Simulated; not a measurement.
**Property card for two-dimensional Pt**

Pt:
```xyz
2
Lattice="4.1800 0.0000 0.0000 -2.0900 3.6200 0.0000 0.0000 0.0000 26.0000" Properties=species:S:1:pos:R:3 pbc="T T F"
Pt     0.0000     2.4133    13.0000
Pt     2.0900     1.2067    13.0000
```
The run is spin-polarised; directions of the spins, atom by atom: ↑ ↑.
Free-standing layer in the xy plane with vacuum along z and no interaction between images.

Method: DFT-r²SCAN+D4 with PAW potentials. Lattice and atoms are relaxed at this level; other levels are named.

### Structure

```json
{
  "In-plane lattice": "a = 4.180 Å",
  "distance_between_the_outermost_nuclei": "0.00 Å"
}
```

### Electronic structure

```json
{
  "electronic_character": "metallic",
  "work_function": "6.37 eV"
}
```

### Magnetism

```json
{
 "magnetic_order": "ferromagnetic",
 "net_moment": "0.70 μB per atom"
}
```

Space group P6/mmm (flat honeycomb-type). The layer was typed in or built on a layer type; whether it exists free-standing was not checked. It is flat by the symmetry kept. The r²SCAN+D4 relaxation kept the symmetry of its start; whether a distortion lowers the energy is not shown. The final state is ferromagnetic. A start with alternating spins lost its moments and ended higher in energy; other orders were not tried, so this is not a proven ground state. Other orbital occupations within this spin state were not tried. The pairwise dispersion correction was not fitted to metals. Scalar-relativistic: spin–orbit coupling is off unless named, which matters more the heavier the elements.

Potentials: the later of the program's two PAW sets.
